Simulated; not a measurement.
RbVF3:
```xyz
10
Lattice="0.0000 4.1700 4.1700 4.1700 0.0000 4.1700 4.1700 4.1700 0.0000" Properties=species:S:1:pos:R:3 pbc="T T T"
Rb     2.0850     2.0850     2.0850
V      4.1700     4.1700     4.1700
F      2.0850     4.1700     4.1700
F      4.1700     2.0850     4.1700
F      4.1700     4.1700     2.0850
Rb     6.2551     6.2551     6.2551
V      0.0000     0.0000     0.0000
F      6.2551     4.1700     4.1700
F      4.1700     6.2551     4.1700
F      4.1700     4.1700     6.2551
```
The run started spin-polarised and ended antiferromagnetic (G-type), with opposite moments on the two V atoms.

Relaxed with r²SCAN.

### Question
Give charges and volumes of the independent atoms from Bader basins, plane-wave PAW r²SCAN.

### Answer


| atom | Bader charge (e) | Bader volume (Å³) |
|---|---|---|
| Rb1 | +0.90 | 22.1 |
| V2 | +1.60 | 10.1 |
| F3 | -0.83 | 13.4 |
| V7 | +1.60 | 10.1 |

Space group Pm-3m (cubic perovskite). The first step of the workflow began from a Materials Project structure, measured or hypothetical; the Crystallography Open Database files this formula in space group No. 221, but the cells were not matched. Its standing as an ambient phase is unchecked. The cell was relaxed with r²SCAN under the symmetry of its start, as lowered by the spin order; whether a distortion lowers the energy is not shown. Spin order of the final state: antiferromagnetic, chosen from 3 collinear starts compared on coarse meshes (ties went to the first, and starts can fall back to one state), not a proven ground state. Other orbital occupations within this spin state were not tried. No Hubbard U is applied.

Potentials: the later of the program's two PAW sets.
